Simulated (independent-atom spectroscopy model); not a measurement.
## X-ray reflectivity of GaAs / Si

Simulated: specular X-ray reflectivity by Parratt recursion with Névot-Croce roughness and Henke factors; no beam divergence or background; θ is the grazing angle of incidence, not 2θ. Photon energy 17479.3 eV; layers from the top.

```csv
layer,density (g/cm³),thickness (nm),roughness of its top (nm)
GaAs,5.28,2.19,0.68
Si,2.33,substrate,0.57
```

```
θ (°)  log₁₀ R
  0.1    -0.06
 0.15    -1.30
  0.2    -1.74
 0.25    -2.06
  0.3    -2.34
 0.35    -2.59
  0.4    -2.85
 0.45    -3.10
  0.5    -3.37
 0.55    -3.65
  0.6    -3.94
 0.65    -4.27
  0.7    -4.62
 0.75    -5.02
  0.8    -5.48
 0.85    -6.05
  0.9    -6.87
 0.95    -8.30
    1    -7.34
 1.05    -7.03
  1.1    -6.97
 1.15    -7.01
  1.2    -7.12
 1.25    -7.28
  1.3    -7.48
 1.35    -7.72
  1.4    -7.98
 1.45    -8.27
  1.5    -8.58
 1.55    -8.92
```

The reflectivity stays below one half from 0.15° on. Away from its ends the grid shows 1 minimum deeper than 0.02 in log₁₀ R, and log₁₀ R is -8.9 at 1.55°.
